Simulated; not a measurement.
BAs:
```
CELL_PARAMETERS angstrom
      0.00000     2.38584     2.38584
      2.38584     0.00000     2.38584
      2.38584     2.38584     0.00000
ATOMIC_POSITIONS crystal
  As 0.75000 0.75000 0.75000
  B  0.00000 0.00000 0.00000
```

Relaxed with HSE06.

Q: Give charges and volumes of the independent atoms from Bader basins, the unnamed program at the HSE06 level (PAW).

A: 

```tsv
atom	Bader charge (e)	Bader volume (Å³)
As1	-0.19	18.5
B2	+0.19	8.7
```

Space group F-43m (zinc blende). The cell was relaxed with HSE06 under the symmetry of its start.

Potentials: the later of the program's two PAW sets.
